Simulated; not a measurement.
BeS (zinc blende), relaxed with LDA (plane waves, PAW): a = b = c = 4.7961 Å, α = β = γ = 90.00°.

| Item | Result |
|---|---|
| gap (eV) | 2.83 |
| ΔH_f (eV/atom) | -1.15 |
| B₀ by P(V) fit (GPa) | 102 |
| K_Hill (GPa) | 102 |
| G_Hill (GPa) | 69.5 |
| ε∞ | 5.43 |
| ε0 | 7.14 |
| highest Γ mode, no LO–TO term (cm⁻¹) | 593 |
| electron conductivity mass (mₑ) | 0.35 |
| Θ_D (K) | 729 |

### Question
The same phase is relaxed and computed with r²SCAN in the same code. What are the cell and these values now?

### Answer
a = b = c = 4.8683 Å, α = β = γ = 90.00°.

* **gap (eV)**: 3.59
* **ΔH_f (eV/atom)**: -1.22
* **B₀ by P(V) fit (GPa)**: 97.5
* **K_Hill (GPa)**: 97.5
* **G_Hill (GPa)**: 70.0
* **ε∞**: 4.94
* **ε0**: 7.06
* **highest Γ mode, no LO–TO term (cm⁻¹)**: 564
* **electron conductivity mass (mₑ)**: 0.36
* **Θ_D (K)**: 736

All cells were relaxed under the symmetry of their starts (and spin orders); stability against distortions was not tested throughout.

Potentials: the earlier of the program's two PAW sets. The files were generated under PBE; for other functionals the program regenerates the frozen cores, and for LDA and PBEsol the local potential too.

The program is a plane-wave DFT code.

Formation energies count from the lowest solids of the elements computed at the same level, not from gases.
